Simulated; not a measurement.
# AcTe in the wurtzite structure

Computed with an electronic-structure code (plane waves, PAW, 600 eV cutoff): PBE, scalar-relativistic, no spin polarisation, Γ-centred 8×8×4 mesh, 0.05 eV Gaussian smearing; PAW files: the program's generated set soft_2.

```cif
data_structure
_symmetry_space_group_name_H-M 'P6_3mc'
_symmetry_Int_Tables_number 186
_cell_length_a 4.5895
_cell_length_b 4.5895
_cell_length_c 10.3637
_cell_angle_alpha 90.000
_cell_angle_beta 90.000
_cell_angle_gamma 120.000
_cell_volume 189.05
loop_
_atom_site_label
_atom_site_type_symbol
_atom_site_symmetry_multiplicity
_atom_site_Wyckoff_symbol
_atom_site_fract_x
_atom_site_fract_y
_atom_site_fract_z
_atom_site_occupancy
Ac1 Ac 2 b 0.66667 0.33333 0.96727 1
Te1 Te 2 b 0.66667 0.33333 0.65793 1
```

The start was a prototype's sites filled with these elements, not a measured cell.

The cell above was scaled in volume, and shape and atoms were relaxed at each volume within its symmetry. Energies are counted from the cell above.

```csv
V (Å³/atom),ΔE (meV/atom),P from the stress (GPa)
44.663,11.11,1.40
45.372,5.86,1.00
46.317,1.53,0.50
47.262,0.00,0.01
48.208,1.00,-0.35
49.153,4.31,-0.76
50.571,13.02,-1.18
51.989,25.11,-1.44
```

Question: Do the energies and the pressures agree? Compare −ΔE/ΔV between neighbouring points (1 meV/Å³ = 0.1602 GPa) with the mean of their pressures.

Answer: 
```json
{"interval (Å³/atom)": "44.66 to 45.37", "−ΔE/ΔV (GPa)": "1.2", "mean P (GPa)": "1.2"}
{"interval (Å³/atom)": "45.37 to 46.32", "−ΔE/ΔV (GPa)": "0.7", "mean P (GPa)": "0.8"}
{"interval (Å³/atom)": "46.32 to 47.26", "−ΔE/ΔV (GPa)": "0.3", "mean P (GPa)": "0.3"}
{"interval (Å³/atom)": "47.26 to 48.21", "−ΔE/ΔV (GPa)": "-0.2", "mean P (GPa)": "-0.2"}
{"interval (Å³/atom)": "48.21 to 49.15", "−ΔE/ΔV (GPa)": "-0.6", "mean P (GPa)": "-0.6"}
{"interval (Å³/atom)": "49.15 to 50.57", "−ΔE/ΔV (GPa)": "-1.0", "mean P (GPa)": "-1.0"}
{"interval (Å³/atom)": "50.57 to 51.99", "−ΔE/ΔV (GPa)": "-1.4", "mean P (GPa)": "-1.3"}
```
They differ by 0.06 GPa at most.

Question: What do the two routes give for V0, B0 and B0′?

Answer: A third-order Birch–Murnaghan fit of the energies: V0 = 47.32 Å³/atom, B0 = 21 GPa, B0′ = 5.2. A polynomial of P in ln V, with B = −dP/d ln V at P = 0: V0 = 47.33 Å³/atom, B0 = 22 GPa, B0′ = 4.5. B0′ isn't converged to its last digit.

B0·V0 = 21.2 GPa × 47.32 Å³ = 6.27 eV/atom sets the scale: near the minimum ΔE ≈ ½ B0 V0 x², with x = V/V0 − 1, and a pressure of 0.21 GPa squeezes the volume by about 1 %. At the ends of the curve: x = −5.6 % predicts 9.9 meV/atom and the run gives 11.1; x = +9.9 % predicts 30.5 meV/atom and the run gives 25.1. The curve is steeper than the parabola on the compressed side and flatter on the expanded side: the bulk modulus rises with pressure.

No spin–orbit coupling, a notable omission for heavy elements. The run is a metal.

Wall time of the runs with 4 atoms in the input, where recorded: PBE fixed-volume relaxation (7 runs), 93 s to 4.2 min each; PBE single point, 3.4 min. They ran on 2 threads (processor not recorded). Each time covers all that its run computed. The program was a development build.
